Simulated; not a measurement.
Q: Each is relaxed and computed with DFT-r²SCAN with PAW potentials. Which is the only one with a gap?
(A) Fe3Si, Fm-3m (Fe on 8c, Fe on 4b, Si on 4a)
(B) FeTeAs, P2_1/c (Fe on 4e, Te on 4e, As on 4e)
(C) KCd4As3, R-3m (Pearson symbol hR8)
(D) BAs, P-6m2 (B on 1a, As on 1f)

A: B, FeTeAs, P2_1/c (Fe on 4e, Te on 4e, As on 4e). FeTeAs: gap 0.93 eV (direct); KCd4As3: metal; BAs: metal; Fe3Si: metal. Spin orders computed, not proven ground states: Fe3Si, Fm-3m (Fe on 8c, Fe on 4b, Si on 4a) ferromagnetic. Constructed cells (a structure type filled with these elements, in neither database checked): BAs, P-6m2 (B on 1a, As on 1f). Not the usual ambient phase: BAs, P-6m2 (B on 1a, As on 1f). Standing as an ambient phase not checked: FeTeAs, P2_1/c (Fe on 4e, Te on 4e, As on 4e); KCd4As3, R-3m (Pearson symbol hR8); Fe3Si, Fm-3m (Fe on 8c, Fe on 4b, Si on 4a). All cells were relaxed under the symmetry of their starts (and spin orders); stability against distortions was not tested throughout. Rows with no word on spin ran without spin polarisation. Spin–orbit coupling is left out wherever it is not named.

Potentials: the later of the program's two PAW sets.
